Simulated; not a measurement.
Hf2CF2:
```xyz
5
Lattice="3.2507 0.0000 0.0000 -1.6253 2.8152 0.0000 0.0000 0.0000 36.0000" Properties=species:S:1:pos:R:3 pbc="T T F"
F      0.0000     1.8768    15.4717
Hf     1.6253     0.9384    16.8040
C      0.0000     0.0000    18.0000
Hf     0.0000     1.8768    19.1960
F      1.6253     0.9384    20.5283
```
Free-standing layer in the xy plane with vacuum along z and no interaction between images.

Relaxed with r²SCAN+D4.

Problem. All from r²SCAN+D4 in a plane-wave PAW code, unless another level is named. Give the electronic character.

Solution. metallic.

Problem. Next, the work function?

Solution. 3.45 eV.

Problem. Predict the gap with spin–orbit coupling.

Solution. none.

Space group P-3m1 (M2XT2 MXene (fcc sites)-type). The layer was typed in or built on a layer type; whether it exists free-standing was not checked. Symmetry was held in the r²SCAN+D4 relaxation; whether a distortion lowers the energy is not shown. The run is not spin-polarised. Spin–orbit coupling is left out wherever it is not named.

Potentials: the later of the program's two PAW sets.
